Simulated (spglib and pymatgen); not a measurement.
Space group Fm-3m (No. 225); a = b = c = 3.6773 Å, α = β = γ = 90.00°

| atom | site | symmetry | x | y | z |
|---|---|---|---|---|---|
| Ni | 4a | m-3m | 0.0000 | 0.0000 | 0.0000 |
| H | 4b | m-3m | 0.5000 | 0.5000 | 0.5000 |

Task: List all atoms of the conventional cell.

Result: 8 atoms, in fractional coordinates:

```
atom       x       y       z
----  ------  ------  ------
Ni    0.0000  0.0000  0.0000
Ni    0.0000  0.5000  0.5000
Ni    0.5000  0.0000  0.5000
Ni    0.5000  0.5000  0.0000
H     0.0000  0.0000  0.5000
H     0.0000  0.5000  0.0000
H     0.5000  0.0000  0.0000
H     0.5000  0.5000  0.5000
```

Structure: Materials Project mp-24719, relaxed with DFT. Analysis: spglib and pymatgen, 0.01 Å.
